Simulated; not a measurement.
**ScAu in the CsCl-type structure**

**The experiment.** The Crystallography Open Database holds a cell as deposited of cubic ScAu (space group Pm-3m), temperature not stated (1962): a = 3.370 Å, 19.14 Å³/atom.

Method: r²SCAN, scalar-relativistic; no spin polarisation; PAW, 500 eV, Γ-centred 10×10×10 mesh, 0.05 eV Gaussian smearing. The datasets are the program's generated set soft_2.

```cif
data_structure
_symmetry_space_group_name_H-M 'Pm-3m'
_symmetry_Int_Tables_number 221
_cell_length_a 3.3849
_cell_length_b 3.3849
_cell_length_c 3.3849
_cell_angle_alpha 90.000
_cell_angle_beta 90.000
_cell_angle_gamma 90.000
_cell_volume 38.78
loop_
_atom_site_label
_atom_site_type_symbol
_atom_site_symmetry_multiplicity
_atom_site_Wyckoff_symbol
_atom_site_fract_x
_atom_site_fract_y
_atom_site_fract_z
_atom_site_occupancy
Sc1 Sc 1 a 0.00000 0.00000 0.00000 1
Au1 Au 1 b 0.50000 0.50000 0.50000 1
```

The start was a prototype's sites filled with these elements; the Crystallography Open Database holds the compound in this structure.

The cell above was scaled in volume, its shape and atoms being fixed by the lattice's symmetry. Energies are counted from the cell above.

```
V (Å³/atom)  ΔE (meV/atom)  P from the stress (GPa)
     18.616          12.11                     5.20
     19.003           2.91                     2.46
     19.391           0.00                     0.00
     19.779           2.75                    -2.20
     20.167          10.53                    -4.16
     20.749          30.48                    -6.70
```

Do the energies and the pressures agree? Compare −ΔE/ΔV between neighbouring points (1 meV/Å³ = 0.1602 GPa) with the mean of their pressures.

| interval (Å³/atom) | −ΔE/ΔV (GPa) | mean P (GPa) |
| --- | --- | --- |
| 18.62 to 19.00 | 3.8 | 3.8 |
| 19.00 to 19.39 | 1.2 | 1.2 |
| 19.39 to 19.78 | -1.1 | -1.1 |
| 19.78 to 20.17 | -3.2 | -3.2 |
| 20.17 to 20.75 | -5.5 | -5.4 |
They differ by 0.07 GPa at most.

What do the two routes give for V0, B0 and B0′?

A third-order Birch–Murnaghan fit of the energies: V0 = 19.39 Å³/atom, B0 = 116 GPa, B0′ = 4.7. A polynomial of P in ln V, with B = −dP/d ln V at P = 0: V0 = 19.39 Å³/atom, B0 = 116 GPa, B0′ = 4.6.

B0·V0 = 116.4 GPa × 19.39 Å³ = 14.09 eV/atom sets the scale: near the minimum ΔE ≈ ½ B0 V0 x², with x = V/V0 − 1, and a pressure of 1.2 GPa squeezes the volume by about 1 %. At the ends of the curve: x = −4.0 % predicts 11.2 meV/atom and the run gives 12.1; x = +7.0 % predicts 34.6 meV/atom and the run gives 30.5. Compression costs more and expansion less than the parabola says, since the crystal stiffens as it shrinks; B0′ measures that.

**Comparison.** The computed cell (3.385 Å, 19.39 Å³/atom) differs from the database's by +1.3 % in volume, about +0.4 % in length. The static lattice lacks zero-point motion and thermal expansion, roughly 0.6 to 1.4 % in volume at 300 K (room temperature assumed) by Grüneisen's rule, γ·3k_BT/(B0·V0) with γ of 1 to 2.5, so this level's own overestimate is larger than the figure, nearer 1.9 to 2.7 %.

For elements this heavy, spin–orbit coupling would shift levels and gaps; it isn't included here. The run is a metal.

Cost: 6 of the runs behind this (r2SCAN single point; inputs of 2 atoms) needed 2.8 to 14 s of wall time each (median 2.9 s), on 2 threads of Arm Neoverse V2. Launch command: `dft run input.yaml --threads 2 --pin off --max-ram 2662MiB --backend cpu --events-out ev --progress --plain --runs-dir out`. The hosts were shared, and the program was a development build.
